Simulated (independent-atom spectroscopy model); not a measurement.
X-ray reflectivity of C / Ru / SrTiO₃

Simulated: specular X-ray reflectivity by Parratt recursion with Névot-Croce roughness and Henke factors; no beam divergence or background; θ is the grazing angle of incidence, not 2θ. Photon energy 8047.8 eV; layers from the top.

```tsv
layer	density (g/cm³)	thickness (nm)	roughness of its top (nm)
C	1.94	1.77	0.54
Ru	11.96	2.83	0.1
SrTiO₃	5.12	substrate	0.94
```

```
θ (°)  log₁₀ R
  0.1    -0.01
 0.15    -0.02
  0.2    -0.03
 0.25    -0.04
  0.3    -0.09
 0.35    -0.37
  0.4    -0.57
 0.45    -0.75
  0.5    -0.91
 0.55    -1.06
  0.6    -1.22
 0.65    -1.37
  0.7    -1.52
 0.75    -1.67
  0.8    -1.82
 0.85    -1.98
  0.9    -2.13
 0.95    -2.28
    1    -2.43
 1.05    -2.58
  1.1    -2.73
 1.15    -2.86
  1.2    -3.00
 1.25    -3.12
  1.3    -3.23
 1.35    -3.33
  1.4    -3.41
 1.45    -3.48
  1.5    -3.54
 1.55    -3.59
  1.6    -3.63
 1.65    -3.67
  1.7    -3.70
 1.75    -3.73
  1.8    -3.76
 1.85    -3.79
  1.9    -3.82
 1.95    -3.86
    2    -3.89
 2.05    -3.93
  2.1    -3.97
 2.15    -4.01
  2.2    -4.05
 2.25    -4.09
  2.3    -4.13
 2.35    -4.17
  2.4    -4.21
 2.45    -4.25
  2.5    -4.29
 2.55    -4.33
  2.6    -4.37
 2.65    -4.41
  2.7    -4.45
 2.75    -4.48
  2.8    -4.52
 2.85    -4.56
  2.9    -4.59
 2.95    -4.63
    3    -4.66
 3.05    -4.70
```

The reflectivity stays below one half from 0.35° on. Away from its ends the grid shows no minima deeper than 0.02 in log₁₀ R, and log₁₀ R is -4.7 at 3.05°.
